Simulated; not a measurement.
Trial structures of AlIn2N3

AlIn2N3 was placed in 4 structures, borrowed from other compounds or built from prototypes, and relaxed with PBEsol and then r2SCAN+rVV10, symmetry kept. Energies are static, from a final single point; gaps are the least over its mesh and special points. The cells were built from prototypes, so some may not be known phases; spin polarisation is off.

```csv
start,ends in,volume (Å³/atom),"energy, r2SCAN+rVV10 (meV/atom)","gap, r2SCAN+rVV10 (eV)",shaken (PBEsol)
SrCu2O3 type (No. 65),Cmmm,14.88,887,metal,falls 777 meV
NaPr2Se3 type (No. 71),Immm,11.18,28,1.43,falls 28 meV
CaSm2S3 type (No. 164),P-3m1,11.08,0,1.69,returns (6 atoms)
CeAl2Cu3 type (No. 65),Cmmm,14.36,968,metal,falls 832 meV
```
Energies count from the lowest cell; the last column tells what a randomly displaced small cell does when relaxed without symmetry, which tests only the distortions that fit it.

Of the symmetric cells the lowest is the one started from CaSm2S3 type (No. 164), which ends in P-3m1 (No. 164), 28 meV an atom below the next (NaPr2Se3 type (No. 71)). With PBEsol some shaken cells land within 15 meV an atom of the lowest symmetric one. Other structures, not tried here, could lie lower.

The cells shaken are PBEsol's, whose volumes can differ from those tabled by ten per cent. The falls are PBEsol's, in meV an atom on the shaken cell's own mesh; a cell that falls isn't a minimum, and its place in the table may change once it distorts.

The cells in order of energy (the first three):
- CaSm2S3 type (No. 164): P-3m1, 11.08 Å³ an atom. Around Al lie 6 N at 2.12 Å; around In lie 6 N at 2.28–2.30 Å; around N lie 3 Al at 2.12 Å and 3 In at 2.30 Å; around N lie 6 In at 2.28 Å.
- NaPr2Se3 type (No. 71): Immm, 11.18 Å³ an atom. Around Al lie 6 N at 2.10–2.26 Å; around In lie 6 N at 2.22–2.36 Å; around N lie 4 In at 2.22 Å and 2 Al at 2.26 Å; around N lie 2 Al at 2.10 Å and 4 In at 2.26–2.36 Å.
- SrCu2O3 type (No. 65): Cmmm, 14.88 Å³ an atom. Al is surrounded by 4 N at 1.96 Å; In is surrounded by 2 N at 1.92–2.01 Å and 2 In at 3.02 Å; N is surrounded by 2 Al at 1.96 Å and 1 In at 2.01 Å; N is surrounded by 2 In at 1.92 Å.

The lowest symmetric cell:
```xyz
6
Lattice="3.1410 0.0000 0.0000 -1.5705 2.7202 0.0000 0.0000 0.0000 7.7833" Properties=species:S:1:pos:R:3 pbc="T T T"
Al    0.0000    0.0000    0.0000
In    0.0000    1.8135    5.2654
In    1.5705    0.9067    2.5179
N     0.0000    1.8135    1.0992
N     1.5705    0.9067    6.6841
N     0.0000    0.0000    3.8916
```

No spin-orbit coupling is included; it can move band edges with weight on the heavy atoms by tenths of an eV.

Wall-clock times with 6 atoms in the input: r2SCAN+rVV10 single point (4 runs), 14 to 34 s each; PBEsol relaxation (8 runs), 28 s to 3 min each; r2SCAN+rVV10 relaxation (4 runs), 42 s to 1.8 min each. They ran on 2 threads of various AMD EPYC, Arm Neoverse and Intel Xeon processors. Launch command: `dft run input.yaml --threads 2 --pin off --max-ram 2211MiB --backend cpu --events-out ev --progress --plain --runs-dir out`. Each time covers all that its run computed. The hosts were shared, and the program was a development build.
